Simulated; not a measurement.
Given:

TiTe2:
```
TiTe2
1.0
    0.00000     3.44177     3.44177
    3.44177     0.00000     3.44177
    3.44177     3.44177     0.00000
Ti Te
1 2
Direct
  0.00000   0.00000   0.00000
  0.25000   0.25000   0.25000
  0.75000   0.75000   0.75000
```

This is the PBE-relaxed structure.

Problem. All from DFT-PBE with PAW potentials, unless another level is named. Predict the electronic character.

Solution. metallic (no gap).

Problem. And the density of states at the Fermi level?

Solution. 2.5 states/eV per atom (mean over ±0.08 eV).

Problem. What about the formation energy from the elements (no fitted shifts)?

Solution. -0.31 eV/atom.

Space group Fm-3m (fluorite or antifluorite type). The cell is a constructed one: a structure type filled with these elements; neither database checked (COD, Materials Project) lists it. COD files the formula under space group No. 164, so this cell is another polymorph or a model. Whether it is the stable phase at ambient conditions was not checked. The cell was relaxed with PBE under the symmetry of its start; its stability against distortions is not shown here. The run is not spin-polarised. The references are the lowest solids computed at this level, not always the standard phases. Spin–orbit coupling is left out wherever it is not named.

Potentials: the later of the program's two PAW sets.
